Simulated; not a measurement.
```cif
data_MoP
_chemical_formula_sum 'Mo1 P1'
_space_group_name_H-M_alt 'Pm-3m'
_space_group_IT_number 221
_space_group_name_Hall '-P 4 2 3'
_cell_length_a 2.97419
_cell_length_b 2.97419
_cell_length_c 2.97419
_cell_angle_alpha 90.000
_cell_angle_beta 90.000
_cell_angle_gamma 90.000
loop_
_atom_site_label
_atom_site_type_symbol
_atom_site_symmetry_multiplicity
_atom_site_Wyckoff_symbol
_atom_site_fract_x
_atom_site_fract_y
_atom_site_fract_z
_atom_site_occupancy
Mo1 Mo 1 a 0.00000 0.00000 0.00000 1
P1 P 1 b 0.50000 0.50000 0.50000 1
```

Question: How many optical modes are there at Γ, of which symmetry, and which show in IR and Raman spectra?

Answer: Point group m-3m, 2 atoms in the primitive cell, 6 modes. Γ = 2T1u. Acoustic: T1u. IR active: T1u. Raman active: none. Silent: none. (Labels as in phonopy's character tables, standard setting.)

The structure was relaxed: PBEsol, not spin-polarised, no dispersion term. This is a model phase: the elements were set into a structure type, and it need not exist. Analysis: spglib and pymatgen, 0.01 Å.
